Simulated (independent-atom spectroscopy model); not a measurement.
## TiSi₂: microprobe k-ratios

Material: TiSi₂, density 4.02 g/cm³ (nominal value). Simulated microprobe data: single-scattering Monte Carlo (8000 tracks, Dirac elastic cross sections, Joy-Luo stopping), k-ratios against notional pure-element standards, absorption on the way out, no fluorescence or Coster-Kronig feeding. H to Be give no line.

Beam 25 keV at normal incidence, take-off angle 52.5°.

```
 line  mass share (%)  k-ratio  k / mass fraction  escaping fraction  mean depth (nm)
Ti Kα            46.0    0.407               0.88               0.89             1000
Si Kα            54.0    0.444               0.82               0.65             1100
```

Run: 1.2 s of CPU time on 1 thread of Intel(R) Xeon(R) Processor @ 2.60GHz (shared host), peak memory 0.87 GiB. The time includes the standards where they had not yet been cached.
